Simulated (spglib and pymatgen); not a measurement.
```cif
data_BRh3Sc
_chemical_formula_sum 'Sc1 B1 Rh3'
_space_group_name_H-M_alt 'Pm-3m'
_space_group_IT_number 221
_space_group_name_Hall '-P 4 2 3'
_cell_length_a 4.09667
_cell_length_b 4.09667
_cell_length_c 4.09667
_cell_angle_alpha 90.000
_cell_angle_beta 90.000
_cell_angle_gamma 90.000
loop_
_atom_site_label
_atom_site_type_symbol
_atom_site_symmetry_multiplicity
_atom_site_Wyckoff_symbol
_atom_site_fract_x
_atom_site_fract_y
_atom_site_fract_z
_atom_site_occupancy
Sc1 Sc 1 a 0.00000 0.00000 0.00000 1
B1 B 1 b 0.50000 0.50000 0.50000 1
Rh1 Rh 3 c 0.00000 0.50000 0.50000 1
```

What layers does a cut along (111) meet, and what is the surface unit cell?

Surface mesh 5.794 Å × 5.794 Å, angle 120.0°, area 29.07 Å². The stacking repeats (up to a lateral shift) every 2.365 Å. Layers (atoms within 0.1 Å grouped), per mesh:

| layer | height (Å) | atoms | gap to next (Å) |
|---|---|---|---|
| 1 | 0.00 | Rh3 Sc | 1.18 |
| 2 | 1.18 | B | 1.18 |

Structure: Materials Project mp-569875, relaxed with DFT. Worked out with spglib and pymatgen to 0.01 Å.
